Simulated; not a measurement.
A starting guess for ZrTa:

```
CELL_PARAMETERS angstrom
      1.75568    -5.33850     0.00000
      1.75568     5.33850     0.00000
      0.00000     0.00000     4.40640
ATOMIC_POSITIONS crystal
  Zr 0.63900 0.36100 0.25000
  Ta 0.91800 0.08200 0.25000
  Zr 0.36100 0.63900 0.75000
  Ta 0.08200 0.91800 0.75000
```

### Question
What pressure and largest force component does plane-wave PAW r²SCAN find here?

### Answer
4.3 GPa and 0.74 eV/Å.

### Question
Cell and atoms are relaxed under the start's symmetry. What changes?

### Answer
The volume grows by 0.1 % and the energy changes by -232 meV/atom; space group Cmcm. Structure at the end of this first relaxation, on a 10×10×8 k-mesh:
```
CELL_PARAMETERS angstrom
      1.47537    -5.73014     0.00000
      1.47537     5.73014     0.00000
      0.00000     0.00000     4.88826
ATOMIC_POSITIONS crystal
  Zr 0.67853 0.32147 0.25000
  Ta 0.93523 0.06477 0.25000
  Zr 0.32147 0.67853 0.75000
  Ta 0.06477 0.93523 0.75000
```

The start of the workflow was typed in or built on a structure type; neither database checked (COD, Materials Project) lists it. Its standing as an ambient phase is unchecked. Symmetry was held in the r²SCAN relaxation; whether a distortion lowers the energy is not shown. No spin polarisation was allowed. Its formation energy is positive at this level, so the cell may be metastable or incomplete. Scalar-relativistic: spin–orbit coupling is off unless named, which matters more the heavier the elements.

Potentials: the earlier of the program's two PAW sets. The files were generated under PBE; for other functionals the program regenerates the frozen cores, and for LDA and PBEsol the local potential too.
